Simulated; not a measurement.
Formation energy of AcPd2 (AlB2-type structure)

Method: PBEsol, scalar-relativistic; no spin polarisation; PAW, 600 eV, 8×8×8 k-mesh, Gaussian smearing of 0.05 eV; PAW files: the program's generated set soft_2.

The cell came from substitution into a structure type; no database entry of this phase was matched, which doesn't show that none exists.

The structure is hexagonal, space group P6/mmm (No. 191). Conventional cell: a = 4.518 Å, b = 4.518 Å, c = 3.962 Å, α = 90.00°, β = 90.00°, γ = 120.00°. Around Ac (site symmetry 6/mmm) lie 12 Pd at 3.28 Å. Pd (site symmetry -6m2) is surrounded by 3 Pd at 2.61 Å. (Neighbours are counted to 15 % beyond the shortest distance.)

The elements were computed in their standard states with the same datasets, cutoff and functional (metals past bismuth relaxed, though not below 94.5 % of their measured volumes, the rest of the way estimated from pressure and bulk modulus). Absolute energies hang on the potentials; compare differences alone.

Energy of the relaxed cell (3 atoms, smearing extrapolated to zero): -29673.813 eV. Elements, in eV/atom: Ac -15858.377, Pd -6906.651.

Task: What is the formation energy?

Result: [-29673.813 − (1 × -15858.377 + 2 × -6906.651)] / 3 = -0.71 eV/atom, or -69 kJ per mole of atoms.

The value is for 0 K, without zero-point energy. A negative value shows stability against the elements alone, not against other compounds or structures.

With 57 valence electrons in the calculation's cell and no magnetic order, the bands, two electrons each, can't all be full or empty: band theory demands a metal. (Only strong correlation, outside this picture, could make a Mott insulator of it.)

For elements this heavy, spin–orbit coupling would shift levels and gaps; it isn't included here.

Wall time of the runs with 3 atoms in the input, where recorded: PBEsol fixed-volume relaxation (4 runs), 7.1 to 10 s each; PBEsol single point, 9.4 s. They ran on 4 threads (processor not recorded). The times give a sense of scale, and aren't a controlled comparison. The program was a development build.
